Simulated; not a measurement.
Property card for ZnSe

ZnSe:
Space group P-6m2 (No. 187); a = 3.660 Å, b = 3.660 Å, c = 3.280 Å, α = 90.00°, β = 90.00°, γ = 120.00°

```csv
atom,site,symmetry,x,y,z
Zn,1a,-6m2,0.0000,0.0000,0.0000
Se,1f,-6m2,0.6667,0.3333,0.5000
```

Space group P-6m2 (No. 187); conventional cell a = 3.660 Å, b = 3.660 Å, c = 3.280 Å, α = 90.00°, β = 90.00°, γ = 120.00°.

Method: PBEsol (plane waves, PAW). Geometry: relaxed at this level of theory. Other levels are named where they apply.

**Cell and energy**

* **Volume per atom**: 19.02 Å³
* **Density**: 6.30 g/cm³
* **Formation energy from the elements (no fitted shifts)**: -0.19 eV/atom

**Electronic structure**

* **Electronic character**: metallic (no gap)
* **Density of states at the Fermi level**: 0.38 states/eV per atom (mean over ±0.08 eV)
* **Gap with spin–orbit coupling**: none (metallic)

**Mechanics**

- Bulk modulus (Birch–Murnaghan fit): 699 kbar
- Pressure derivative B′: 4.6

**Phonons**

- Highest zone-centre frequency = 120 cm⁻¹
- Zone-centre stability = no imaginary mode at Γ

A made-up cell: these elements were put on the sites of a structure type; neither database checked (COD, Materials Project) lists it. It is not the phase usual at ambient conditions (space group No. 216). The cell keeps a stress of up to 0.3 GPa. Symmetry was held in the PBEsol relaxation. As this level gives no gap, phonon frequencies hold no LO–TO term and depend on the k-mesh and smearing (Fermi–Dirac, 0.1 eV here). The references are the lowest solids computed at this level, not always the standard phases. Scalar-relativistic: spin–orbit coupling is off unless named, which matters more the heavier the elements.

Potentials: the earlier of the program's two PAW sets. The files were generated under PBE; for other functionals the program regenerates the frozen cores, and for LDA and PBEsol the local potential too.
